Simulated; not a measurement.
ZnSe:
```
ZnSe
1.0
    3.65969     0.00000     0.00000
   -1.82985     3.16939     0.00000
    0.00000     0.00000     3.27990
Zn Se
1 1
Direct
  0.00000   0.00000   0.00000
  0.66667   0.33333   0.50000
```

Relaxed with PBEsol. Special points in fractions of this cell's reciprocal vectors: Γ (0.000, 0.000, 0.000); M (0.500, 0.000, 0.000); K (0.333, 0.333, 0.000); A (0.000, 0.000, 0.500); L (0.500, 0.000, 0.500); H (0.333, 0.333, 0.500).

Question: List the band energies nearest the Fermi level at these points for DFT-PBEsol with PAW potentials.

Answer: In eV from the Fermi level; about four levels below and three above (degenerate sets whole), none deeper than 8.9 eV; … stands for higher levels left out; points with the same levels are listed once.

```csv
k,below,above
Γ,-0.86 -0.70 -0.70 -0.05,5.95 5.95 …
M,-6.73 -6.72 -6.08 -2.35,0.57 1.69 6.49
K,-6.76 -6.60 -5.79 -4.69,0.77 5.65 5.92
A,-6.92 -6.92 -6.83 -6.83 -6.15,0.27 0.27 4.25
L,-4.72 -4.17 -1.26 -0.35,4.81 4.83 …
H,-4.24 -3.99 -1.98 -0.94,1.24 8.32 …
```

Space group P-6m2. A made-up cell: these elements were put on the sites of a structure type; neither database checked (COD, Materials Project) lists it. It is not the phase usual at ambient conditions (space group No. 216). The cell keeps a stress of up to 0.3 GPa. The PBEsol relaxation kept the symmetry of its start; of distortions, only those at the zone centre were tested. Spin–orbit coupling is left out wherever it is not named.

Potentials: the earlier of the program's two PAW sets. The files were generated under PBE; for other functionals the program regenerates the frozen cores, and for LDA and PBEsol the local potential too.
